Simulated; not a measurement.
BaTl₂O₄: Coordination and 17O quadrupole coupling

Cell: a Materials Project structure (computed, not necessarily an observed phase).

Space group Cmcm (No. 63); a = 3.5919, b = 11.5616, c = 11.0559 Å.

```
site  Wyckoff  site symmetry       x       y       z
  Ba       4c            m2m  0.5000  0.6081  0.7500
  Tl       8f            m..  0.5000  0.8638  0.9320
  O7       4a          2/m..  0.0000  0.0000  0.5000
  O9       4c            m2m  0.5000  0.9395  0.7500
 O10       8f            m..  0.5000  0.7705  0.1068
```

One atom of each set is listed; the run and its k-mesh use a cell of 14 atoms with edges of 6.05, 6.05, 11.06 Å.

All values are calculated (DFT, r2SCAN, plane waves and PAW, scalar-relativistic, 500 eV cutoff, Γ-centred 10×10×3 k-points, Fermi–Dirac smearing 0.05 eV), not measured.

Q(17O) = -25.58 mb.

Question: Order the O environments from the weakest to the strongest quadrupole coupling.
A. O7: 4 Tl at 2.50 Å; also 2 Ba at 3.03 Å
B. O10: 3 Tl at 2.21–2.41 Å, 2 Ba at 2.78 Å
C. O9: 2 Tl at 2.19 Å, angle 133°; also 2 Ba at 2.65 Å

Answer: B (3.67 MHz, η = 0.58), A (6.07 MHz, η = 0.34), C (8.48 MHz, η = 0.58).

At O9 V_zz runs parallel to the line that joins its two neighbours (within 1°). Like point charges on the first shell alone (each adding as 1/d³) would give the same order, so the shape of the shell goes a long way to explain it.

At this cell the principal stresses reach 5 GPa in size with r2SCAN, which can matter for small gradients. Without spin–orbit coupling the gradients at and beside Tl can be off by some per cent, at some sites by more. With a gap of 0.21 eV under a smearing of 0.05 eV the band edges are partly filled, so small gradients can hang on the smearing and the k-mesh.

Time and hardware: the run behind this (14 atoms in its input) took 3.4 min on one thread of Arm Neoverse V2. The command was `dft run input.yaml --threads 1 --pin off --max-ram 2560MiB --backend cpu --events-out ev --progress --plain --runs-dir out`. The host was shared, so the time is rough. The program was a development build.
